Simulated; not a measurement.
## Ru as a free-standing sheet: computed properties

Ru:
```
CELL_PARAMETERS angstrom
      3.96120     0.00000     0.00000
     -1.98060     3.43050     0.00000
      0.00000     0.00000    26.00000
ATOMIC_POSITIONS crystal
  Ru 0.33333 0.66667 0.50000
  Ru 0.66667 0.33333 0.50000
```
The layer is periodic in x and y and isolated along z.

Method: the unnamed program at the PBE level (PAW). Lattice and atoms are relaxed at this level; other levels are named.

Structure:

| Quantity | Value |
|---|---|
| In-plane lattice | a = 3.961 Å |
| Distance between the outermost nuclei | 0.00 Å |

Electronic structure:

| Quantity | Result |
|---|---|
| Electronic character | metallic |
| Work function | 5.64 eV |
| Gap with spin–orbit coupling | none |

Phonons:

| Quantity | Value |
|---|---|
| Highest zone-centre frequency | 204 cm⁻¹ |
| Dynamical stability at Γ | unstable, down to 219i cm⁻¹ |

Space group P6/mmm (flat honeycomb-type). The layer was typed in or built on a layer type; whether it exists free-standing was not checked. It is flat by the symmetry kept. Symmetry was held in the PBE relaxation. The workflow began spin-polarised and lost its moments. As this level gives no gap, phonon frequencies hold no LO–TO term and depend on the k-mesh and smearing (Fermi–Dirac, 0.1 eV here). Spin–orbit coupling is left out wherever it is not named.

Potentials: the later of the program's two PAW sets.
